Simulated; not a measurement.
WN₄Si₂:
```xyz
7
Lattice="2.9140 0.0000 0.0000 -1.4570 2.5236 0.0000 0.0000 0.0000 40.0000" Properties=species:S:1:pos:R:3 pbc="T T F"
N      0.0000     1.6824    16.4934
Si     1.4570     0.8412    16.9979
N      1.4570     0.8412    18.7457
W      0.0000     0.0000    20.0000
N      1.4570     0.8412    21.2543
Si     1.4570     0.8412    23.0021
N      0.0000     1.6824    23.5066
```
The layer is periodic in x and y and isolated along z.

In-plane strain on the PBE-relaxed layer, atoms relaxed; PBE (plane waves, PAW). Band edges on the k-mesh, from the upper vacuum level. Strained cells keep their symmetry and size, so buckling under compression is not allowed; words on stability below refer to the unstrained layer.

| strain x / y (%) | ΔE (meV/atom) | tension xx (N/m) | tension yy (N/m) | thickness (Å) | VBM (eV) | CBM (eV) |
|---|---|---|---|---|---|---|
| -4 / -4 | 80.3 | -33.19 | -33.19 | 7.18 | -5.58 | -3.02 |
| -2 / -2 | 19.3 | -15.31 | -15.31 | 7.09 | -5.39 | -2.93 |
| -1 / 0 | … | … | … | … | … | … |
| 0 / 0 | 0.0 | -0.01 | -0.01 | 7.01 | -5.12 | -3.07 |
| 1 / 0 | 1.8 | 5.34 | 1.50 | 6.99 | -5.07 | -3.15 |
| 2 / 2 | 17.7 | 12.93 | 12.93 | 6.94 | -4.95 | -3.38 |
| 4 / 4 | … | … | … | … | … | … |

Problem. What belongs in the gaps?

Solution. 
- -1 / 0, ΔE (meV/atom): 1.8
- -1 / 0, tension xx (N/m): -5.68
- -1 / 0, tension yy (N/m): -1.56
- -1 / 0, thickness (Å): 7.03
- -1 / 0, VBM (eV): -5.18
- -1 / 0, CBM (eV): -2.99
- 4 / 4, ΔE (meV/atom): 67.7
- 4 / 4, tension xx (N/m): 23.74
- 4 / 4, tension yy (N/m): 23.74
- 4 / 4, thickness (Å): 6.87
- 4 / 4, VBM (eV): -4.87
- 4 / 4, CBM (eV): -3.69

Space group P-6m2 (MA2Z4 (prismatic core, outer Z over the empty site)-type). The layer was typed in or built on a layer type; whether it exists free-standing was not checked. The cell was relaxed with PBE under the symmetry of its start; its stability against distortions is not shown here. The run is not spin-polarised. Spin–orbit coupling is left out wherever it is not named.

Potentials: the later of the program's two PAW sets.
